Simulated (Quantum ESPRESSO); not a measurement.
# Ge4Si2BN: input and log of a self-consistent run

Computed values, not a measurement. The program is pw.x of Quantum ESPRESSO 7.5 (plane-wave density functional theory). The cell is made up: 8 atoms on a zincblende/diamond lattice, with randomly drawn elements, strain and displacements, not relaxed. PseudoDojo standard norm-conserving files (v0.5 for PBE, v0.4.1 for LDA and PBEsol) set the functional; there is no spin polarisation, spin-orbit coupling or dispersion term, and the masses in the input are unused placeholders.

Input:

```
&control calculation='scf', pseudo_dir='./dojo.nc.sr.pbe.v0_5.standard.upf', outdir='./o', disk_io='medium', tprnfor=.true., tstress=.true. /
&system ibrav=0, nat=8, ntyp=4, nbnd=46, ecutwfc=84.00895049, nosym=.true., tot_charge=0,
 occupations='smearing', smearing='fd', degauss=0.0073498644
/
&electrons conv_thr=7.350e-09, electron_maxstep=60, /
ATOMIC_SPECIES
B 1.0 B.upf
Ge 1.0 Ge.upf
N 1.0 N.upf
Si 1.0 Si.upf
CELL_PARAMETERS angstrom
5.698 -0.0624 -0.0379
-0.0624 5.7805 -0.0863
-0.0379 -0.0863 5.7256
ATOMIC_POSITIONS angstrom
Ge 0.0287 0.0531 -0.1116
Si -0.1093 2.7091 2.8033
Ge 2.7847 -0.0715 2.8661
Ge 2.8342 2.7674 0.0455
Ge 1.539 1.4396 1.4415
B 1.3317 4.2325 4.3193
Si 4.3485 1.3509 4.2048
N 4.3953 4.2118 1.2263
K_POINTS automatic
6 6 6 1 1 1
```

The log is shortened where brackets say so; the opening notice, blank lines, dates and the lines on written files are dropped, and the path of the files is cut. It prints rydbergs, bohrs and kilobars, and counts compression as positive stress.

```
     Program PWSCF v.7.5
     Parallel version (MPI & OpenMP), running on       1 processor cores
     Number of MPI processes:                 1
     Threads/MPI process:                     1
     [start-up lines left out]
     bravais-lattice index     =            0
     lattice parameter (alat)  =      10.7685  a.u.
     unit-cell volume          =    1272.1441 (a.u.)^3
     number of atoms/cell      =            8
     number of atomic types    =            4
     number of electrons       =        72.00
     number of Kohn-Sham states=           46
     kinetic-energy cutoff     =      84.0090  Ry
     charge density cutoff     =     336.0358  Ry
     scf convergence threshold =      7.3E-09
     mixing beta               =       0.7000
     number of iterations used =            8  plain     mixing
     Exchange-correlation= PBE
                           (   1   4   3   4   0   0   0)
     [axes and pseudopotential details left out]
   Cartesian axes
     site n.     atom                  positions (alat units)
         1        Ge     tau(   1) = (   0.0050364   0.0093183  -0.0195842  )
         2        Si     tau(   2) = (  -0.0191806   0.4754085   0.4919393  )
         3        Ge     tau(   3) = (   0.4886752  -0.0125472   0.5029598  )
         4        Ge     tau(   4) = (   0.4973618   0.4856393   0.0079846  )
         5        Ge     tau(   5) = (   0.2700726   0.2526293   0.2529627  )
         6        B      tau(   6) = (   0.2336944   0.7427435   0.7579757  )
         7        Si     tau(   7) = (   0.7630999   0.2370637   0.7378826  )
         8        N      tau(   8) = (   0.7713126   0.7391110   0.2151982  )
     number of k points=   108  Fermi-Dirac smearing, width (Ry)=  0.0073
     Number of k-points >= 100: set verbosity='high' to print them.
     Dense  grid:   132347 G-vectors     FFT dimensions: (  64,  64,  64)
     Estimated max dynamical RAM per process >     180.86 MB
     Initial potential from superposition of free atoms
     starting charge      71.9952, renormalised to      72.0000
     Starting wfcs are   52 randomized atomic wfcs
     total cpu time spent up to now is       65.0 secs
     per-process dynamical memory:   103.3 Mb
     Self-consistent Calculation
     iteration #  1     ecut=    84.01 Ry     beta= 0.70
     Davidson diagonalization with overlap
     ethr =  1.00E-02,  avg # of iterations =  3.1
     total cpu time spent up to now is      256.2 secs
     total energy              =    -757.16688859 Ry
     estimated scf accuracy    <       0.73211849 Ry
     iteration #  2     ecut=    84.01 Ry     beta= 0.70
     Davidson diagonalization with overlap
     ethr =  1.02E-03,  avg # of iterations =  6.9
     total cpu time spent up to now is      475.7 secs
     total energy              =    -756.91528757 Ry
     estimated scf accuracy    <       6.20852048 Ry
     iteration #  3     ecut=    84.01 Ry     beta= 0.70
     Davidson diagonalization with overlap
     ethr =  1.02E-03,  avg # of iterations =  5.1
     total cpu time spent up to now is      669.5 secs
     total energy              =    -757.57565513 Ry
     estimated scf accuracy    <       0.10475786 Ry
     iteration #  4     ecut=    84.01 Ry     beta= 0.70
     Davidson diagonalization with overlap
     ethr =  1.45E-04,  avg # of iterations =  4.7
     total cpu time spent up to now is      824.4 secs
     total energy              =    -757.59409623 Ry
     estimated scf accuracy    <       0.04577952 Ry
     iteration #  5     ecut=    84.01 Ry     beta= 0.70
     Davidson diagonalization with overlap
     ethr =  6.36E-05,  avg # of iterations =  2.2
     total cpu time spent up to now is      977.4 secs
     total energy              =    -757.60168553 Ry
     estimated scf accuracy    <       0.00755463 Ry
     [iterations 6 to 7 left out]
     iteration #  8     ecut=    84.01 Ry     beta= 0.70
     Davidson diagonalization with overlap
     ethr =  2.28E-07,  avg # of iterations =  2.1
     total cpu time spent up to now is     1488.0 secs
     total energy              =    -757.60276250 Ry
     estimated scf accuracy    <       0.00000276 Ry
     iteration #  9     ecut=    84.01 Ry     beta= 0.70
     Davidson diagonalization with overlap
     ethr =  3.83E-09,  avg # of iterations =  4.8
     total cpu time spent up to now is     1645.8 secs
     total energy              =    -757.60276372 Ry
     estimated scf accuracy    <       0.00000170 Ry
     iteration # 10     ecut=    84.01 Ry     beta= 0.70
     Davidson diagonalization with overlap
     ethr =  2.36E-09,  avg # of iterations =  2.0
     total cpu time spent up to now is     1765.4 secs
     total energy              =    -757.60276410 Ry
     estimated scf accuracy    <       0.00000019 Ry
     iteration # 11     ecut=    84.01 Ry     beta= 0.70
     Davidson diagonalization with overlap
     ethr =  2.66E-10,  avg # of iterations =  2.0
     total cpu time spent up to now is     1903.5 secs
     total energy              =    -757.60276414 Ry
     estimated scf accuracy    <       0.00000003 Ry
     iteration # 12     ecut=    84.01 Ry     beta= 0.70
     Davidson diagonalization with overlap
     ethr =  3.53E-11,  avg # of iterations =  3.2
     total cpu time spent up to now is     2052.3 secs
     End of self-consistent calculation
     [lines on levels left out]
!    total energy              =    -757.60276415 Ry
     estimated scf accuracy    <          3.9E-09 Ry
     smearing contrib. (-TS)   =      -0.00680862 Ry
     internal energy E=F+TS    =    -757.59595553 Ry
     The total energy is F=E-TS. E is the sum of the following terms:
     one-electron contribution =    -477.59571187 Ry
     hartree contribution      =     276.48224901 Ry
     xc contribution           =    -188.00680924 Ry
     ewald contribution        =    -368.47568342 Ry
     convergence has been achieved in  12 iterations
     Forces acting on atoms (cartesian axes, Ry/au):
     atom    1 type  2   force =     0.03808373   -0.08869488    0.00847249
     atom    2 type  4   force =     0.04469374    0.10834619   -0.01179034
     atom    3 type  2   force =     0.01341988   -0.07526880    0.04113964
     atom    4 type  2   force =     0.05121555    0.11631231   -0.06926881
     atom    5 type  2   force =    -0.06309347   -0.02620733    0.02353853
     atom    6 type  1   force =    -0.00755813   -0.00538928   -0.01649944
     atom    7 type  4   force =    -0.05300038   -0.00742554    0.01055771
     atom    8 type  3   force =    -0.02376092   -0.02167267    0.01385023
     Total force =     0.248060     Total SCF correction =     0.000214
     Computing stress (Cartesian axis) and pressure
          total   stress  (Ry/bohr**3)                   (kbar)     P=     -103.96
  -0.00068755   0.00006001  -0.00003427         -101.14        8.83       -5.04
   0.00006001  -0.00075988  -0.00008275            8.83     -111.78      -12.17
  -0.00003427  -0.00008275  -0.00067273           -5.04      -12.17      -98.96
     init_run     :     59.45s CPU     64.84s WALL (       1 calls)
     electrons    :   1961.76s CPU   1987.31s WALL (       1 calls)
     forces       :     29.91s CPU     30.17s WALL (       1 calls)
     stress       :    113.21s CPU    113.60s WALL (       1 calls)
     [timing details left out]
     PWSCF        :  36m 5.33s CPU  36m38.75s WALL
     JOB DONE.
```

In other units: free energy -10307.711 eV for the cell, pressure -10.40 GPa, largest force component 2.991 eV/Å. A rerun of this cell at 1437 eV and a 8 x 8 x 8 mesh moved values by no more than 0.003 eV in energy, 0.02 GPa in stress and 0.004 eV/Å in force.